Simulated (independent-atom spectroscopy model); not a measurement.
# Cr₂₃C₆: X-ray fluorescence

Material: Cr₂₃C₆, density 7.304 g/cm³ (from a DFT-relaxed cell). Simulated primary fluorescence of a thick homogeneous sample (Sherman equation, xraylib cascade cross sections); no secondary enhancement or detector response. Only a fixed set of main lines is modelled (Kα, Kβ; from Sc Lℓ, Lη, Lα, Lβ1-4,6,15, Lγ1-3; from Gd Mα and Mβ, which are rough), and Siegbahn partners within 80 eV are merged at their weighted mean. Lines under 1 keV or 0.3 % are left out.

Input settings:

```yaml
task: "xrf"
elements: ["Cr", "C"]
counts: [23, 6]
density: 7.304   # g/cm^3
photon_energy: 59.54   # keV
incidence_angle: 45   # deg
take_off_angle: 45   # deg
```

Conditions: 59.54 keV photons, incidence 45°, take-off 45° from the surface.

```csv
energy (keV),assignment,relative intensity,depth (μm)
5.412,"Cr Kα1,2",100.0,12
5.947,"Cr Kβ1,3",16.6,15
```

The depth is the 1/e sampling depth of each line in this geometry.

No peak is listed for C: its lines are not excited, lie outside the range or fall under the cut.
